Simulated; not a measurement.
# High-index dielectrics: the cost in gap

A short materials screen. Quarter-wave mirrors, gratings and waveguides shrink as index contrast grows, but a high index comes with a small gap.

The yardstick is MgF2. Wavelength 1550 nm (photon energy 0.80 eV). Each row is paired with the reference in a quarter-wave stack; only crystals with a gap above the photon energy were drawn.

Data:

Where the numbers come from: ε∞: LDA, linear response, mean over directions (which differ by under 30 %); gap: HSE06, on its own or a semilocal cell. Cells of the HSE06 gaps: its own cell for MgF2, LaAlO3, 6H-GaN; the r²SCAN cell for La2O3; the PBEsol cell for Ga3AlN4 (Pm, mP8).

The figures follow from the printed values by these rules: n = √ε∞; layer = λ/4n; stop band = (4/π) arcsin(|n − n_ref|/(n + n_ref)), arcsin in radians; Moss product n⁴E_g.

```csv
crystal,ε∞,E_g (eV),n,quarter wave (nm),stop band (% of the centre frequency),n⁴E_g (eV)
"MgF2 (rutile), reference",2.06,9.40,1.435,270,0.0,40
LaAlO3 (R-3c),4.76,5.46,2.182,178,26.5,120
La2O3 (P-3m1),4.90,5.29,2.214,175,27.4,130
"Ga3AlN4 (Pm, mP8)",5.34,3.71,2.311,168,30.0,110
6H-GaN,5.80,3.06,2.408,161,32.6,100
```

Started from generated or typed cells, with no claim that the phase is known: 6H-GaN. Runs started from generated or typed cells of the structure named: La2O3. No claim is made that these are known or stable phases: Ga3AlN4 (Pm, mP8). Spin–orbit coupling is left out unless named; it moves the gap of La2O3, Ga3AlN4 (Pm, mP8) by under 0.05 eV; no shift is given for LaAlO3, 6H-GaN.

Worked example:

Arithmetic for LaAlO3:

- n = √4.76 = 2.182
- quarter wave: 1550/(4 × 2.182) = 178 nm
- stop-band width: 127.3 × arcsin(|2.182 − 1.435|/(2.182 + 1.435)) = 26.5 % of the centre frequency
- Moss product: 2.182⁴ × 5.46 = 120 eV

The steps for MgF2:

n = √2.06 = 1.435; quarter wave: 1550/(4 × 1.435) = 270 nm; Moss product: 1.435⁴ × 9.40 = 40 eV.

Result:

By stop-band width (highest first): 6H-GaN (32.6 ± 3.7) ≈ Ga3AlN4 (Pm, mP8) (30.0 ± 3.7) ≈ La2O3 (27.4 ± 3.7) ≈ LaAlO3 (26.5 ± 3.7). The ± follows from allowances picked for this note (ε∞ 12 %, 0.25 % of the centre frequency on the figure itself), carried to first order and added in quadrature, each row's own inputs moving alone; ≈ joins neighbours closer than their two ± added in quadrature.

By the computed gaps, two-photon absorption (gap under 1.60 eV) is open in no row. The Moss product runs from 40 to 130 eV, so it is a rough rule; rows at the high end give the most index for their gap.

Caveats:

ε∞ is the long-wavelength electronic value; dispersion raises indices towards the gap. HSE06 gaps come from coarse meshes and special points. Where several phases of a formula are at hand, those over 0.1 eV/atom above the lowest were not drawn (by r²SCAN where it compared them, else by the largest value; a layered or molecular lowest phase counts only with a dispersion term); other phases could lie lower still. Crystals of Pb, Bi, Tl or Hg, those whose gap spin–orbit coupling moves by over 0.3 eV, and those of Te, I or Sb with no such test at hand were not drawn. Rows are perfect crystals in the structures named, stable or not; films, defects and interfaces will differ. Rows were sampled with a lean to familiar crystals, related or not, whatever their agreement with measurement; tables with many equal figures were not kept. Limits of the draw: gap 0.2 eV or more above the photon energy; for ε, a gap over 0.5 eV at its level, values under 300, no layered crystals; no unfamiliar magnets, and cubic perovskites only if shown or known to be stable. As a rule kept out of such tables: 4f compounds, open-shell compounds run without a Hubbard term, cells found unstable in the tests at hand, cells close to a higher symmetry, and runs set to a pressure or over 12 % in volume from the crystal's fullest run.
